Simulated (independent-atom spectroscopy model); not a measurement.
X-ray reflectivity of Ag / Nb₂O₅ / Pt / SiO₂

Calculated: specular X-ray reflectivity by Parratt recursion with Névot-Croce roughness and Henke factors; no beam divergence or background; θ is the grazing angle of incidence, not 2θ. Photon energy 17479.3 eV; layers from the top.

```
layer  density (g/cm³)  thickness (nm)  roughness of its top (nm)
   Ag              9.9            33.2                       0.95
Nb₂O₅             4.35            34.4                       0.68
   Pt             19.7            5.39                       0.55
 SiO₂              2.2       substrate                       0.18
```

```tsv
θ (°)	log₁₀ R
0.06	-0.01
0.07	-0.01
0.08	-0.01
0.09	-0.01
0.1	-0.01
0.11	-0.02
0.12	-0.02
0.13	-0.02
0.14	-0.02
0.15	-0.03
0.16	-0.03
0.17	-0.04
0.18	-0.05
0.19	-0.11
0.2	-0.33
0.21	-0.31
0.22	-0.84
0.23	-0.47
0.24	-1.03
0.25	-0.38
0.26	-0.88
0.27	-0.62
0.28	-1.09
0.29	-0.68
0.3	-0.74
0.31	-1.06
0.32	-0.94
0.33	-1.50
0.34	-1.00
0.35	-1.19
0.36	-1.51
0.37	-1.46
0.38	-2.19
0.39	-1.57
0.4	-1.77
0.41	-2.51
0.42	-2.32
0.43	-4.70
0.44	-2.43
0.45	-2.69
```

The reflectivity stays below one half from 0.2° on. Away from its ends the grid shows 11 minima deeper than 0.02 in log₁₀ R, and log₁₀ R is -2.7 at 0.45°. Above the critical angle this step would barely resolve the fastest fringes.
